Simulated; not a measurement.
LiCl:
```yaml
crystal:
  lattice:
    - [0.00000, 2.48207, 2.48207]
    - [2.48207, 0.00000, 2.48207]
    - [2.48207, 2.48207, 0.00000]
  atoms:
    - { symbol: Li, position: [0.00000, 0.00000, 0.00000] }
    - { symbol: Cl, position: [0.50000, 0.50000, 0.50000] }
```

Cartesian axes are those of the cell as given.

Give the high-frequency dielectric tensor and the Born effective charge tensors of the independent atoms from DFPT, the unnamed program at the LDA level (PAW).


ε∞:
```
3.18  0.00  0.00
0.00  3.18  0.00
0.00  0.00  3.18
```
Z* of atom 1 (Li), rows: field, columns: displacement, in e:
```
1.16  0.00  0.00
0.00  1.16  0.00
0.00  0.00  1.16
```
Z* of atom 2 (Cl), rows: field, columns: displacement, in e:
```
-1.16   0.00   0.00
 0.00  -1.16   0.00
 0.00   0.00  -1.16
```


Space group Fm-3m (rock salt). The cell was relaxed with LDA under the symmetry of its start; phonons on a q-mesh show no instability.

Potentials: the later of the program's two PAW sets.
